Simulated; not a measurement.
# How the field gradients follow the size of the cell in SrLiSbS₃

Reference cell: a measured structure from the Crystallography Open Database (COD) whose atoms were relaxed with r2SCAN, the cell held.

Space group P2_1/c (No. 14); a = 5.9300, b = 12.3260, c = 7.9410 Å, β = 90.31°.

```
site  Wyckoff  site symmetry       x       y       z
  Li       4e              1  0.2420  0.7307  0.3555
  Sr       4e              1  0.7549  0.5757  0.1528
  Sb       4e              1  0.7354  0.9076  0.1491
 S13       4e              1  0.3301  0.8779  0.1352
 S17       4e              1  0.8183  0.7707  0.3669
 S21       4e              1  0.7416  0.0667  0.3446
```

One atom of each set is listed.

Computed with an electronic-structure code: DFT, r2SCAN, plane waves and PAW, scalar-relativistic, 500 eV cutoff, Γ-centred 5×3×4 k-points, Fermi–Dirac smearing 0.02 eV.

The cell is scaled uniformly, and the ions keep their fractional positions. Five of the sites with a gradient are followed.

Problem. How do the gradients (10²¹ V/m²) respond?

Solution. 

| V/V₀ | Li V_zz (η) | Sr V_zz (η) | Sb V_zz (η) | S13 V_zz (η) | S17 V_zz (η) |
| --- | --- | --- | --- | --- | --- |
| 1.00 | -0.080 (0.78) | -3.29 (0.46) | -23.5 (0.35) | 14.00 (0.05) | 13.69 (0.04) |
| 1.01 | -0.080 (0.78) | -3.26 (0.47) | -23.3 (0.35) | 14.07 (0.05) | 13.75 (0.03) |
| 1.03 | -0.079 (0.78) | -3.18 (0.47) | -22.8 (0.35) | 14.21 (0.05) | 13.86 (0.02) |
| 1.06 | -0.078 (0.76) | -3.08 (0.47) | -22.2 (0.35) | 14.42 (0.06) | 14.03 (0.00) |

Logarithmic slopes d ln|V_zz|/d ln V over the series: Li -0.4, Sr -1.1, Sb -1.0, S13 0.5, S17 0.4. Point charges on a uniformly scaled lattice would give −1; charge that moves in the bonds makes the difference.

The atoms aren't relaxed in the scaled cells (forces up to 0.63 eV/Å): every bond scales with the cell, where a real crystal would keep its stiff bonds nearly fixed.

Without spin–orbit coupling (the program notes it for Sb and Sr) the gradients can shift by some per cent, and by up to a factor of two, as the program warns. With these PAW files V_zz is typically within 2 to 3 % of all-electron values, but misses above 10 % occur on Li, Sb.

Time and hardware: 4 timed runs behind this (inputs of 24 atoms) took 4.2 to 13 min of wall time each, on 2 threads of Intel Xeon at 2.5 GHz (Skylake/Cascade Lake). Launch command: `dft run input.yaml --threads 2 --pin off --max-ram 5120MiB --backend cpu --events-out ev --progress --plain --runs-dir out`. The hosts were shared, and the program was a development build.
